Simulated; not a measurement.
ZrB2 in space group P6/mmm (No. 191; Zr on 1a, B on 2d) at seven volumes, the unnamed program at the PBEsol level (PAW), shape and atoms relaxed at each. One row is withheld.

```tsv
V (Å³/atom)	P (GPa)
9.170	28.36
9.472	?
9.774	8.09
10.077	0.01
10.379	-6.96
10.681	-12.97
10.983	-18.15
```

Q: Fit the shown pressures and predict the withheld one.

A: Third-order Birch–Murnaghan: P = (3/2)B₀(x^(7/2) − x^(5/2))[1 + (3/4)(B′ − 4)(x − 1)] with x = (V₀/V)^(2/3). Least squares on the six rows gives V₀ = 10.077 Å³/atom, B₀ = 249.7 GPa, B′ = 3.93. At V = 9.472, x = 1.0421 and P = 17.46 GPa. The run itself gave 17.47 GPa.

Symmetry was held in the PBEsol relaxation. The run is not spin-polarised.

Potentials: the earlier of the program's two PAW sets. The files were generated under PBE; for other functionals the program regenerates the frozen cores, and for LDA and PBEsol the local potential too.
